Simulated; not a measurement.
How the vibrations of SiSnGe2 change with volume

Computed with an electronic-structure code, DFT PBE, scalar-relativistic, plane waves, PAW. Cutoff 420 eV, 10×10×8 k-points (Γ-centred), Fermi-Dirac smearing of 0.15 eV. No spin polarisation. Phonons by linear response, acoustic sum rule imposed.

Relaxed structure:
```xyz
4
Lattice="4.1601 0.0000 0.0000 0.0000 4.1601 0.0000 0.0000 0.0000 5.9409" Properties=species:S:1:pos:R:3 pbc="T T T"
Si    0.0000    0.0000    0.0000
Sn    2.0801    2.0801    2.9704
Ge    2.0801    0.0000    4.6032
Ge    0.0000    2.0801    1.3377
```

The cell was built by swapping an element in a database structure (itself possibly hypothetical) and relaxing; it need not be the stable form of this composition. In a metal, frequencies depend on the k mesh and the smearing, soft modes most.

Cells at 0.98 and 1.02 times the equilibrium volume were relaxed in shape and atoms as far as symmetry leaves them free; γ = −d ln ν / d ln V, modes matched by rank.

**Question.** Give the optical frequencies at Γ (cm⁻¹) at the three volumes and the mode Grüneisen parameters.

**Answer.**
```csv
0.98 V,V,1.02 V,γ,degeneracy
68,70,72,-1.58,2
212,207,202,1.18,1
213,208,203,1.23,1
232,226,220,1.25,2
352,341,331,1.50,2
358,351,344,1.05,1
```

**Question.** What pressures hold the two strained cells, and what bulk modulus follows?

**Answer.** 1.19 GPa at 0.98 V and -1.05 GPa at 1.02 V, so B = −dP/d ln V ≈ 56 GPa.

Wall time of the runs, where recorded: PBE cell relaxation (4 atoms), 29 s; PBE fixed-volume relaxation (2 runs, 4 atoms), 54 to 59 s each; PBE phonon run (3 runs), 3.3 to 4.2 min each. They ran on 2 threads of various Arm Neoverse and Intel Xeon processors. Each time covers all that its run computed. The hosts were shared, so the times are rough. The program was a development build.
